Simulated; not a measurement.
ZnS in space group R3m (No. 160; Pearson symbol hR6) at seven volumes, PBE in a plane-wave PAW code, shape and atoms relaxed at each. One row is withheld.

```tsv
V (Å³/atom)	P (GPa)	gap on the k-mesh (eV)
18.361	?	?
18.966	4.91	2.33
19.571	2.26	2.19
20.177	0.00	2.06
20.782	-1.92	1.93
21.387	-3.55	1.81
21.993	-4.93	1.69
```

### Question
Fit the shown pressures and predict the withheld one.

### Answer
P = (3/2)B₀(x^(7/2) − x^(5/2))[1 + (3/4)(B′ − 4)(x − 1)] with x = (V₀/V)^(2/3). Least squares on the six rows gives V₀ = 20.176 Å³/atom, B₀ = 69.2 GPa, B′ = 4.43. At V = 18.361, x = 1.0649 and P = 8.04 GPa. The run itself gave 8.05 GPa.

### Question
Do the same for the gap.

### Answer
A parabola in y = ln(V/V₀) gives E_g = 2.06 + (-4.3)y + (1)y² eV; at y = -0.0943 that is 2.47 eV. The run gave 2.47 eV.

The first step of the workflow began from a Materials Project structure, measured or hypothetical; the Crystallography Open Database files this formula in space group No. 160, but the cells were not matched. It is not the phase usual at ambient conditions (space group No. 186, 216). The PBE relaxation kept the symmetry of its start; whether a distortion lowers the energy is not shown.

Potentials: the later of the program's two PAW sets.
